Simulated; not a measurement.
SiO₂ (space group P6_222)

```
SiO2
1.0
    5.08001     0.00000     0.00000
   -2.54000     4.39942     0.00000
    0.00000     0.00000     5.55889
Si O
3 6
Direct
  0.00000   0.50000   0.66667
  0.50000   0.00000   0.00000
  0.50000   0.50000   0.33333
  0.79225   0.58451   0.50000
  0.20775   0.79225   0.83333
  0.41549   0.20775   0.16667
  0.20775   0.41549   0.50000
  0.79225   0.20775   0.83333
  0.58451   0.79225   0.16667
```

The volume is varied about the relaxed value V₀ at fixed cell shape. The atoms relax within the cell's symmetry.

Calculation: PBEsol (plane waves to 420 eV, PAW, scalar-relativistic). k mesh 8×8×6 (Γ-centred), Fermi-Dirac smearing 0.05 eV. E stands for the smeared free energy. Compression counts positive. With the shape held, the modulus is that of even scaling; a crystal free to change shape is softer. SiO2 was relaxed with its symmetry unable to fall. ΔE is measured from the relaxed starting cell.

```
V (Å³/atom)  ΔE (meV/atom)
-----------  -------------
12.976                22.6
13.183                12.5
13.390                 5.4
13.597                 1.3
13.804                 0.0
14.011                 1.3
14.218                 5.0
14.425            withheld
14.632                19.5
```

Question: Fit a third-order Birch-Murnaghan form (E₀, V₀, B₀, B₀′ free) to the given rows and predict ΔE at V = 14.425.

Answer: Least squares on the 8 given rows: ΔE = E₀ + (9V₀B₀/16)·y²·[2 + (B₀′ − 4)y], y = (V₀/V)^(2/3) − 1, with V₀ = 13.804 Å³/atom, B₀ = 135.4 GPa (160.2 GPa = 1 eV/Å³; the term in eV is multiplied by 1000), B₀′ = 2.69, E₀ = -0.02 meV/atom; root-mean-square residual 0.03 meV/atom. At 14.425 the fit gives 11.2 meV/atom; the calculation gives 11.2 meV/atom, the same to the digits shown. For the pressure the fit gives -5.61 GPa against the computed -5.66 GPa.

(Under strain, the slope of the energy per volume gives the stress and its curvature an elastic modulus.)
